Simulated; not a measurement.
All-electron card of CrAuS$_{2}$

```
Cr S Au
1.0
     1.74115    1.00525    7.15433
    -1.74115    1.00525    7.15433
     0.00000   -2.01051    7.15433
Cr S Au
1 2 1
Direct
  0.33327 0.33327 0.33327
  0.94030 0.94030 0.94030
  0.72530 0.72530 0.72530
  0.83270 0.83270 0.83270
```

Atom numbers follow the list: Cr1, S2, S3, Au4.

The cell is COD entry 1510099, as deposited and not checked against the literature; nothing was relaxed.

The magnetic state is the one reached from the start moments; no search over orders was made, so it needn't be the ground state.

No spin–orbit coupling, which matters for the heavy atoms here.

All numbers are computed: DFT, PBE, all-electron LAPW, scalar-relativistic; DFT, PBE, PAW with the program's default frozen-core files, scalar-relativistic.

For LAPW: a Γ-centred 12×12×12 k mesh, Fermi–Dirac smearing of 0.05 eV, basis error target 1 meV/atom, spin-polarised from start moments Cr1 3 μB. PAW takes a cutoff of 420 eV at this cell. The runs share mesh, smearing and spin set-up. Values come from LAPW unless marked.

- Löwdin charges (with 0.23 e of the cell spilling out of the atomic basis, so their sizes and signs hang on that basis): Cr1 0.66, S2 -0.37, S3 -0.37, Au4 0.32 e
- Pressure at this cell: 2.27 GPa
- Largest force: 0.129 eV/Å on Cr1
- Moments in the spheres: Cr1 2.84, S2 -0.02, S3 -0.03, Au4 0.02 μB
- Stress xx, yy, zz (compression positive): 2.62, 2.62, 1.58 GPa
- Moment of the cell: 3.00 μB
- Band gap: 0.34 eV (so small a gap may close at points that the mesh and path miss)
- Volume per atom: 18.78 Å³

Task: Predict this quantity. Bader charges (from the PAW run).

Result: Cr1 +1.29, S2 -0.73, S3 -0.73, Au4 +0.16 e.

Task: Give the computed value. Smallest direct gap on the path.

Result: 0.92 eV.

Timing: of two timed runs behind this (inputs of 4 atoms), the shorter took 3.2 min of wall time and the longer 24 min, on one thread (processor not recorded). The program was a development build.
